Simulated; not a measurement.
TiSi₂ (C54 type, space group Fddd)

```yaml
crystal:
  lattice:
    - [0.00000, 4.13234, 4.28268]
    - [2.40310, 0.00000, 4.28268]
    - [2.40310, 4.13234, 0.00000]
  atoms:
    - { symbol: Si, position: [0.66302, 0.33698, 0.66302] }
    - { symbol: Si, position: [0.33698, 0.66302, 0.33698] }
    - { symbol: Si, position: [0.58698, 0.91302, 0.58698] }
    - { symbol: Si, position: [0.91302, 0.58698, 0.91302] }
    - { symbol: Ti, position: [0.00000, 0.00000, 0.00000] }
    - { symbol: Ti, position: [0.25000, 0.25000, 0.25000] }
```

In this cell atom 6 (Ti, nearest neighbour Si at 2.558 Å; its periodic images, 4.8 Å or more away, move with it) is moved by u·(1.000, 0.000, 0.000) + v·(0.000, 0.000, 1.000); the rest is frozen.

All values below come from PBE (plane waves to 420 eV, PAW, scalar-relativistic). k mesh 10×10×10 (Γ-centred), Fermi-Dirac smearing 0.05 eV. With partly filled bands, energies and forces of such displacements shift with the k mesh and the smearing. Fu and Fv are the components of the force on the atom. TiSi2 is run without spin polarisation. TiSi2 was relaxed with its symmetry unable to fall.

| Fu (eV/Å) | u = -0.380 | u = -0.253 | u = -0.127 | u = 0.000 | u = 0.127 | u = 0.253 | u = 0.380 |
|---|---|---|---|---|---|---|---|
| v = -0.380 | ___ | 3.73 | 1.86 | 0.00 | -1.86 | -3.73 | ___ |
| v = -0.253 | 5.28 | 3.44 | 1.70 | 0.00 | -1.70 | -3.44 | -5.28 |
| v = -0.127 | 5.10 | 3.30 | 1.62 | 0.00 | -1.62 | -3.30 | -5.10 |
| v = 0.000 | 5.05 | 3.26 | 1.60 | 0.00 | -1.60 | -3.26 | -5.05 |
| v = 0.127 | 5.10 | 3.30 | 1.62 | 0.00 | -1.62 | -3.30 | -5.10 |
| v = 0.253 | 5.28 | 3.44 | 1.70 | 0.00 | -1.70 | -3.44 | -5.28 |
| v = 0.380 | ___ | 3.73 | 1.86 | 0.00 | -1.86 | -3.73 | ___ |

Question: Some entries are withheld; supply them.

Answer: 
- v = -0.380, u = -0.380: 5.65
- v = -0.380, u = 0.380: -5.65
- v = 0.380, u = -0.380: 5.65
- v = 0.380, u = 0.380: -5.65

(For displaced atoms, the force is minus the slope of the energy, and its curvature is a force constant, which sets phonon frequencies.)
